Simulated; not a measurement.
Is this La3B2 stable against decomposition?

All numbers below come from DFT PBE, scalar-relativistic, plane waves, PAW. Settings: cutoff 420 eV, Γ-centred meshes spaced at most about 0.3 Å⁻¹, and about 0.25 Å⁻¹ or finer for metals (2π included), Gaussian smearing. No spin polarisation.

The zero of energy is the elements' standard structures at the same level; no fitted shifts are applied.

Temperature and zero-point effects are left out.

The competitors are the elements and 2 reference phases of this chemical system (from databases or known types: LaB4, LaB6), relaxed at the same level; other known phases may be missing.

The candidate was reached from: random cell.

```
CELL_PARAMETERS angstrom
5.15336 0.00000 0.00000
0.00000 5.15336 0.00000
0.00000 0.00000 5.15336
ATOMIC_POSITIONS crystal
La 0.00000 0.50000 0.50000
La 0.50000 0.00000 0.50000
La 0.50000 0.50000 0.00000
B 0.50000 0.50000 0.50000
B 0.00000 0.00000 0.00000
```

Problem. Where does it stand against these competitors?

Solution. Not stable. Its formation energy is 0.636 eV/atom. The lowest competing mixture at this composition is this:

| phase | space group | source | share of atoms | ΔE_f (eV/atom) |
| --- | --- | --- | --- | --- |
| La | - | element | 0.5000 | 0.000 |
| LaB4 | P4/mbm (No. 127) | Materials Project | 0.5000 | -0.565 |

The mixture lies at -0.282 eV/atom, and the candidate lies 0.92 eV/atom above it. The candidate matches no cell in the subsets of the Crystallography Open Database and the Materials Project at hand. The margin is far too high for a likely synthesis.
